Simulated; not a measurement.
# GdSc2Al3Ge3: what a change of scf.convergence.dr2_threshold does

All numbers are calculated (PBE, collinear spin, no spin-orbit coupling; PAW set soft_2, 420 eV, k-mesh 4×4×4), not measured. These are the settings of the reference run.

Cell:

```
cell
1.0
    -4.0108    0.0010    5.6455
    -6.0118    5.0777    0.0039
    -6.0121   -5.0781    0.0020
Al Gd Sc Ge
6 2 4 6
Direct
  0.5008 0.5013 0.4991
  0.5061 0.1667 0.1635
  0.4956 0.8360 0.8347
  0.9986 0.6682 0.6675
  0.0031 0.3344 0.3307
  0.0008 0.0013 0.9991
  0.2480 0.2297 0.6069
  0.7537 0.7730 0.3914
  0.2530 0.8999 0.2686
  0.2509 0.5643 0.9320
  0.7508 0.4383 0.0662
  0.7487 0.1028 0.7296
  0.2624 0.5311 0.2943
  0.2528 0.1984 0.9756
  0.2388 0.8614 0.6390
  0.7629 0.1412 0.3592
  0.7489 0.8042 0.0226
  0.7393 0.4716 0.7039
```

The reference run of this cell is solved again as a single point with these keys changed:

| key | reference run | changed run |
| --- | --- | --- |
| scf.convergence.dr2_threshold | not typed | 0.0001 |

How does the changed run end?



```
                                    quantity  reference run  changed run
energy, changed less reference (meV an atom)              0          0.0
                              pressure (GPa)            0.0          0.0
                        largest force (eV/Å)           0.00         0.00
                        gap on the mesh (eV)           0.00         0.00
                     moment of the cell (μB)          13.93        13.93
```

It took 15 iterations.

Caveats: the reference run: Gd without a U keeps its half-filled shell, but its 4f levels lie too near the Fermi level; the reference run: open f or d shells may hold a state above the lowest; a single point, atoms not relaxed again.

Cost: of two timed runs behind this (inputs of 18 atoms), the shorter took 26 s of wall time and the longer 3.7 min, on 8 threads of Intel Xeon 6975P-C (Granite Rapids). For example: PBE cell relaxation, 3.7 min. Launch command: `dft run input.yaml --threads 8 --pin off --max-ram 14336MiB --backend cpu --events-out ev --progress --plain --runs-dir out`. The hosts were shared, so the times are rough. The program was a development build.
